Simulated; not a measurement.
AlAs (zinc blende, F-43m) at seven volumes, DFT-PBE with PAW potentials, scaled uniformly. One row is withheld.

```tsv
V (Å³/atom)	P (GPa)	gap on the k-mesh (eV)
21.382	7.76	1.34
22.086	4.75	1.40
22.791	2.19	1.45
23.496	0.00	1.50
24.201	?	?
24.906	-3.45	1.33
25.611	-4.80	1.13
```

Task: Fit the shown pressures and predict the withheld one.

Result: P = (3/2)B₀(x^(7/2) − x^(5/2))[1 + (3/4)(B′ − 4)(x − 1)] with x = (V₀/V)^(2/3). Least squares on the six rows gives V₀ = 23.497 Å³/atom, B₀ = 67.1 GPa, B′ = 4.31. At V = 24.201, x = 0.9805 and P = -1.86 GPa. The run itself gave -1.86 GPa.

Task: Do the same for the gap.

Result: A parabola in y = ln(V/V₀) gives E_g = 1.47 + (-1.1)y + (-30)y² eV; at y = 0.0295 that is 1.41 eV. The run gave 1.55 eV, so one smooth curve does not hold; the edges may move to other bands or points.

The cell was relaxed with PBE under the symmetry of its start. Scalar-relativistic: spin–orbit coupling is off unless named, which matters more the heavier the elements.

Potentials: the later of the program's two PAW sets.
